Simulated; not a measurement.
GdCu5:
```cif
data_Cu5Gd
_chemical_formula_sum 'Cu5 Gd1'
_space_group_name_H-M_alt 'P 1'
_space_group_IT_number 1
_cell_length_a 5.02221
_cell_length_b 5.02221
_cell_length_c 4.03262
_cell_angle_alpha 90.000
_cell_angle_beta 90.000
_cell_angle_gamma 120.000
loop_
_space_group_symop_operation_xyz
  'x, y, z'
loop_
_atom_site_label
_atom_site_type_symbol
_atom_site_fract_x
_atom_site_fract_y
_atom_site_fract_z
_atom_site_occupancy
Cu1 Cu 0.50000 0.00000 0.50000 1
Cu2 Cu 0.50000 0.50000 0.50000 1
Cu3 Cu 0.00000 0.50000 0.50000 1
Cu4 Cu 0.33333 0.66667 0.00000 1
Cu5 Cu 0.66667 0.33333 0.00000 1
Gd1 Gd 0.00000 0.00000 0.00000 1
```
Starting moments (μB, in the order of the atoms Cu Cu Cu Cu Cu Gd): 0.0 0.0 0.0 0.0 0.0 7.4.

Relaxed with r²SCAN.

**Question.** Tabulate the valence density and the electron localisation function along the shortest Cu–Gd contact (2.90 Å), r²SCAN (plane waves, PAW).

**Answer.** 

```csv
distance from Cu (Å),density (e/Å³),ELF
0.29,31.41,0.73
0.43,12.94,0.46
0.58,4.67,0.28
0.72,1.73,0.22
0.87,0.70,0.21
1.01,0.37,0.22
1.16,0.25,0.23
1.30,0.20,0.19
1.45,0.19,0.12
1.59,0.22,0.11
1.74,0.36,0.22
1.88,0.68,0.48
2.03,1.41,0.71
2.17,2.84,0.82
2.32,5.23,0.84
2.46,8.29,0.79
2.61,11.11,0.55
```

The density is the valence pseudo-density with augmentation charge, so density and ELF within about 1 Å of a nucleus are not all-electron values.

Space group P6/mmm. The workflow started from an entry of the Crystallography Open Database (COD). Whether it is the stable phase at ambient conditions was not checked. The r²SCAN relaxation kept the symmetry of its start; whether a distortion lowers the energy is not shown. Magnetic state: ferromagnetic, the only order run, not a proven ground state. The 4f shell is in the valence, and the state reached may lie above the lowest one. Other orbital occupations within this spin state were not tried. No Hubbard U is applied. Scalar-relativistic: spin–orbit coupling is off unless named, which matters more the heavier the elements.

Potentials: the later of the program's two PAW sets.
